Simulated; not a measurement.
Input:

KMnF$_{3}$:
```cif
data_F6K2Mn2
_chemical_formula_sum 'K2 Mn2 F6'
_space_group_name_H-M_alt 'P 1'
_space_group_IT_number 1
_cell_length_a 5.90488
_cell_length_b 5.90488
_cell_length_c 5.90488
_cell_angle_alpha 120.370
_cell_angle_beta 120.370
_cell_angle_gamma 89.360
loop_
_space_group_symop_operation_xyz
  'x, y, z'
loop_
_atom_site_label
_atom_site_type_symbol
_atom_site_fract_x
_atom_site_fract_y
_atom_site_fract_z
_atom_site_occupancy
K1 K 0.25000 0.75000 0.50000 1
K2 K 0.75000 0.25000 0.50000 1
Mn1 Mn 0.50000 0.50000 0.00000 1
Mn2 Mn 0.00000 0.00000 0.00000 1
F1 F 0.75000 0.75000 0.00000 1
F2 F 0.25000 0.25000 0.00000 1
F3 F 0.28190 0.78190 0.06379 1
F4 F 0.71810 0.21810 0.93621 1
F5 F 0.78190 0.71810 0.50000 1
F6 F 0.21810 0.28190 0.50000 1
```
The run is spin-polarised.

This is the r²SCAN-relaxed structure.

Q: All from plane-wave PAW r²SCAN, unless another level is named. Estimate the magnetic order.

A: antiferromagnetic.

Q: Predict the Bader charges.

A: K +0.90, Mn +1.62, F -0.84 e.

Space group I4/mcm. The workflow started from a Materials Project entry (that database holds measured and hypothetical structures alike); the Crystallography Open Database copy checked does not list it. COD files the formula under space group No. 221, so this cell is another polymorph or a model. Its standing as an ambient phase is unchecked. Symmetry was held in the r²SCAN relaxation, as lowered by the spin order; whether a distortion lowers the energy is not shown. Spin order of the final state: antiferromagnetic, chosen from 5 collinear starts compared on coarse meshes (ties went to the first, and starts can fall back to one state), not a proven ground state. Other orbital occupations within this spin state were not tried. No Hubbard U is applied.

Potentials: the later of the program's two PAW sets.
